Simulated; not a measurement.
One crystal and one scan (energy over volume and axial ratio) at two levels, r2SCAN (plane waves to 500 eV, PAW, scalar-relativistic) and PBEsol (plane waves to 420 eV, PAW, scalar-relativistic), each from its own relaxed cell and on its own mesh. The cell shown is that of r2SCAN.

NaNbO$_{3}$ (cubic perovskite)

```yaml
crystal:
  lattice:
    - [3.94835, 0.00000, 0.00000]
    - [0.00000, 3.94835, 0.00000]
    - [0.00000, 0.00000, 3.94835]
  atoms:
    - { symbol: Na, position: [0.00000, 0.00000, 0.00000] }
    - { symbol: Nb, position: [0.50000, 0.50000, 0.50000] }
    - { symbol: O, position: [0.50000, 0.50000, 0.00000] }
    - { symbol: O, position: [0.00000, 0.50000, 0.50000] }
    - { symbol: O, position: [0.50000, 0.00000, 0.50000] }
```

Grid over V/V₀ and (c/a)/(c/a)₀, subscript 0 meaning the relaxed cell; the conventional c axis lies along z; no internal relaxation.

E stands for the smeared free energy. NaNbO3 is run without spin polarisation. NaNbO3 was relaxed with its symmetry unable to fall. This is a high-temperature form of NaNbO3. Percentages come from the unrounded values.

Results of r2SCAN:

| Item | Result |
|---|---|
| Lattice constant a (Å) | 3.948 |
| Shear modulus C′ = (C11 − C12)/2 (fit, atoms clamped) (GPa) | 183 |

### Question
What does PBEsol give for the same quantities?

### Answer
```csv
quantity,PBEsol,r2SCAN − PBEsol
Lattice constant a (Å),3.944,+0.004 (+0.1 %)
"Shear modulus C′ = (C11 − C12)/2 (fit, atoms clamped) (GPa)",180,+3 (+1 %)
```

They agree on: lattice constant a (within 0.2 %); shear modulus C′ (within 1.5 %).

(Under strain, the slope of the energy per volume gives the stress and its curvature an elastic modulus.)
